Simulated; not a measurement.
**Property card for ZnCu2GeS4**

ZnCu2GeS4:
```
ZnCu2GeS4
1.0
   -2.67778     2.67778     5.27963
    2.67778    -2.67778     5.27963
    2.67778     2.67778    -5.27963
Cu Zn Ge S
2 1 1 4
Direct
  0.00000   0.00000   0.00000
  0.75000   0.25000   0.50000
  0.25000   0.75000   0.50000
  0.50000   0.50000   0.00000
  0.62245   0.61761   0.48403
  0.13358   0.13842   0.51597
  0.38239   0.86642   0.00485
  0.86158   0.37755   0.99515
```

Space group I-4 (No. 82); conventional cell a = 5.3556 Å, b = 5.3556 Å, c = 10.5593 Å, α = 90.00°, β = 90.00°, γ = 90.00°.

Method: HSE06 in a plane-wave PAW code. The cell and atoms are relaxed at this level. Other levels are named where they apply.

Cell and energy:

```yaml
volume_per_atom: 18.93 Å³
density: 4.31 g/cm³
```

Electronic structure:

```yaml
band_gap: 2.00 eV (direct)
valence_band_maximum: at Γ
conduction_band_minimum: at Γ
Gap with spin–orbit coupling: 2.00 eV (at the special points and the edges found without it)
```

Mechanics:

```yaml
Bulk modulus (Birch–Murnaghan fit): 75.6 GPa
Pressure derivative B′: 4.9
```

Charges:

```yaml
bader_charges: Cu +0.50 to +0.51, Zn +0.97, Ge +1.45, S -0.86 e
```

The HSE06 relaxation kept the symmetry of its start. No spin polarisation was allowed. The hybrid was solved on a coarse mesh, the path and, where they were found, the r²SCAN edge points; its band edges are the extreme levels among these. Spin–orbit coupling is left out wherever it is not named.

Potentials: the later of the program's two PAW sets.
